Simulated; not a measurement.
Ti2CO2:
```
CELL_PARAMETERS angstrom
      3.02944     0.00000     0.00000
     -1.51472     2.62357     0.00000
      0.00000     0.00000    35.00000
ATOMIC_POSITIONS crystal
  O  0.33333 0.66667 0.43677
  Ti 0.66667 0.33333 0.46267
  C  0.00000 0.00000 0.50000
  Ti 0.33333 0.66667 0.53733
  O  0.66667 0.33333 0.56323
```
The layer is periodic in x and y and isolated along z.

In-plane strain on the PBE-relaxed layer, atoms relaxed; plane-wave PAW PBE. Strained cells keep their symmetry and size, so buckling under compression is not allowed; words on stability below refer to the unstrained layer.

```csv
strain x / y (%),ΔE (meV/atom),tension xx (N/m),tension yy (N/m),thickness (Å)
-4 / -4,59.9,-16.06,-16.06,4.58
-2 / -2,14.4,-7.58,-7.58,4.50
-1 / 0,1.4,-2.77,-0.82,4.44
0 / 0,0.0,0.00,0.00,4.43
1 / 0,[?],[?],[?],[?]
2 / 2,[?],[?],[?],[?]
4 / 4,51.8,12.07,12.07,4.29
```

Complete the blanks.


- 1 / 0, ΔE (meV/atom): 1.3
- 1 / 0, tension xx (N/m): 2.63
- 1 / 0, tension yy (N/m): 0.81
- 1 / 0, thickness (Å): 4.41
- 2 / 2, ΔE (meV/atom): 13.5
- 2 / 2, tension xx (N/m): 6.52
- 2 / 2, tension yy (N/m): 6.52
- 2 / 2, thickness (Å): 4.36

Space group P-3m1 (M2XT2 MXene (fcc sites)-type). The layer was typed in or built on a layer type; whether it exists free-standing was not checked. The cell was relaxed with PBE under the symmetry of its start; whether a distortion lowers the energy is not shown. No spin polarisation was allowed.

Potentials: the later of the program's two PAW sets.
